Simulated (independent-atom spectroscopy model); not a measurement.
Calculated: angle-resolved photoelectron peak ratio of a uniform film on a substrate, with effective attenuation lengths from TPP-2M inelastic mean free paths (nominal band gaps) corrected for elastic scattering by the single-scattering albedo, Dirac-Hartree-Slater cross sections, magic-angle geometry in the dipole approximation. Angles are from the surface normal. Film Sc (2.77 g/cm³) on MgO (3.58 g/cm³), photon energy 1486.7 eV, peaks Sc 2p3/2 (film) and Mg 1s (substrate).

Attenuation lengths: 2.44 nm for the film peak in the film, 0.584 nm for the substrate peak in the film and 0.545 nm in the substrate.

Q: The model is R = R∞·[1 − exp(−d/(L_f cos θ))]/exp(−d/(L_s cos θ)), with L_f and L_s the lengths of the film and substrate peaks in the film, and R∞ = 1.121 the ratio of the two bulk signals. How thick is the film?

```
emission angle (°)  film/substrate ratio
                 0                 0.455
                10                 0.467
                20                 0.507
                30                 0.588
                40                 0.741
                45                 0.869
                50                  1.06
                55                  1.36
```

A: d = 0.48 nm. At normal emission 1 − exp(−d/L_f) = 0.178 and exp(−d/L_s) = 0.440, which gives R ≈ 0.455.
